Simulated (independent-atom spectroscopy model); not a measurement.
Angle-resolved photoemission from 3.6 nm Nb on Si

Model calculation of the angle-resolved photoelectron peak ratio of a uniform film on a substrate, with effective attenuation lengths from TPP-2M inelastic mean free paths (nominal band gaps) corrected for elastic scattering by the single-scattering albedo, Dirac-Hartree-Slater cross sections, magic-angle geometry in the dipole approximation. Angles are from the surface normal. Film Nb (7.58 g/cm³) on Si (2.33 g/cm³), photon energy 9251.7 eV, peaks Nb 2p3/2 (film) and Si 1s (substrate).

Attenuation lengths: 8.35 nm for the film peak in the film, 8.93 nm for the substrate peak in the film and 12.1 nm in the substrate.

The ratio is R = R∞·[1 − exp(−d/(L_f cos θ))]/exp(−d/(L_s cos θ)), with L_f and L_s the first two lengths and R∞ = 1.833 the ratio of the bulk signals, which holds the third.

```
emission angle (°)  film/substrate ratio
                 0                 0.961
                10                 0.979
                20                  1.04
                30                  1.15
                40                  1.34
                45                  1.48
                50                  1.68
                55                  1.96
```
